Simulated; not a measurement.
CsGeI$_{3}$:
```xyz
5
Lattice="4.2524 2.4551 3.6202 -4.2524 2.4551 3.6202 0.0000 -4.9103 3.6202" Properties=species:S:1:pos:R:3 pbc="T T T"
Cs     0.0000     0.0000     6.4857
Ge     0.0000     0.0000     1.3762
I      0.0000    -2.4212     2.7663
I     -2.0968     1.2106     2.7663
I      2.0968     1.2106     2.7663
```

Relaxed with PBE. Special points in fractions of this cell's reciprocal vectors: Γ (0.000, 0.000, 0.000); T (0.500, 0.500, 0.500); H2 (0.527, 0.473, 0.500); H0 (0.500, -0.473, 0.473); L (0.500, 0.000, 0.000); S0 (0.487, -0.487, 0.000); S2 (0.513, 0.000, 0.487); F (0.500, 0.000, 0.500).

List the band energies nearest the valence-band maximum at these points for plane-wave PAW PBE.

In eV from the valence-band maximum; about four levels below and three above (degenerate sets whole), none deeper than 8.9 eV; points with the same levels are listed once.

| k | below | above |
|---|---|---|
| Γ | -1.46 -1.34 -1.33 -1.33 | 3.09 3.57 3.89 3.89 |
| T | -0.91 -0.91 -0.91 0.00 | 1.04 1.35 1.35 |
| H2 | -0.92 -0.92 -0.91 -0.02 | 1.04 1.37 1.41 |
| L | -1.71 -1.59 -1.45 -1.04 | 1.83 4.08 4.69 |
| S0 | -1.81 -1.77 -0.93 -0.49 | 1.46 1.74 4.48 |
| F | -1.82 -1.77 -0.92 -0.49 | 1.45 1.73 4.48 |

Space group R3m. The first step of the workflow began from a Materials Project structure, measured or hypothetical; the Crystallography Open Database files this formula in space group No. 160, but the cells were not matched. Whether it is the stable phase at ambient conditions was not checked. Symmetry was held in the PBE relaxation; of distortions, only those at the zone centre were tested. Spin–orbit coupling is left out wherever it is not named.

Potentials: the later of the program's two PAW sets.
